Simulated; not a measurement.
Consider the following.

HfO₂:
```
CELL_PARAMETERS angstrom
      4.83893     0.00000     0.00000
      0.00000     4.83893     0.00000
      0.00000     0.00000     3.22398
ATOMIC_POSITIONS crystal
  Hf 0.00000 0.00000 0.00000
  Hf 0.50000 0.50000 0.50000
  O  0.30552 0.30552 0.00000
  O  0.80552 0.19448 0.50000
  O  0.19448 0.80552 0.50000
  O  0.69448 0.69448 0.00000
```

This is the HSE06-relaxed structure.

### Question
All from HSE06 (plane waves, PAW), unless another level is named. Give the Bader charges.

### Answer
Hf +2.79, O -1.40 e.

Space group P4_2/mnm (rutile). The cell is a constructed one: a structure type filled with these elements; the Crystallography Open Database copy checked does not list it. It is not the phase usual at ambient conditions (monoclinic, space group No. 14). The cell was relaxed with HSE06 under the symmetry of its start; whether a distortion lowers the energy is not shown. No spin polarisation was allowed. Scalar-relativistic: spin–orbit coupling is off unless named, which matters more the heavier the elements.

Potentials: the later of the program's two PAW sets.
